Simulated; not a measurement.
SnS (space group Cmcm)

```xyz
4
Lattice="2.0309 -5.7838 0.0000 2.0309 5.7838 0.0000 0.0000 0.0000 4.0632" Properties=species:S:1:pos:R:3 pbc="T T T"
Sn     2.0309    -4.3370     1.0158
Sn     2.0309     4.3370     3.0474
S      2.0309    -1.7629     1.0158
S      2.0309     1.7629     3.0474
```

The volume is varied about the relaxed value V₀ at fixed cell shape. The atoms relax within the cell's symmetry.

All values below come from r2SCAN+rVV10 (plane waves to 500 eV, PAW, scalar-relativistic). k mesh 9×9×8 (Γ-centred), Fermi-Dirac smearing 0.05 eV. Compression counts positive. SnS was relaxed with its symmetry unable to fall. This is one of several known forms of SnS; the measured ambient cells at hand have space group No. 62.

At one point of the scan the stress tensor (GPa) is:

```
   1.99     0.00     0.00
   0.00     1.16     0.00
   0.00     0.00     1.94
```

### Question
Which point is it?
(A) V/V₀ = 0.952
(B) V/V₀ = 0.988
(C) V/V₀ = 0.976
(D) V/V₀ = 0.964

### Answer
D, V/V₀ = 0.964

(A scan under strain: stresses follow from slopes of the energy per volume, elastic moduli from its curvatures.)
